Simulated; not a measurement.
In PBE+D3(BJ) (plane waves, PAW), Ge2Sb2TeSe4 in the trigonal phase (P-3m1; Pearson symbol hP9) relaxes to a = 4.014 Å, c = 16.832 Å. Te has 6 nearest neighbours from 3.12 Å (octahedral). Its formation energy from the elements is -195 meV/atom, with no fitted shifts.

Electronic character: metallic (no gap).

The start of the workflow was typed in or built on a structure type; neither database checked (COD, Materials Project) lists it. Its standing as an ambient phase is unchecked. Symmetry was held in the PBE+D3(BJ) relaxation; whether a distortion lowers the energy is not shown. The references are the lowest solids computed at this level, not always the standard phases. Spin–orbit coupling is left out wherever it is not named.

Potentials: the later of the program's two PAW sets.
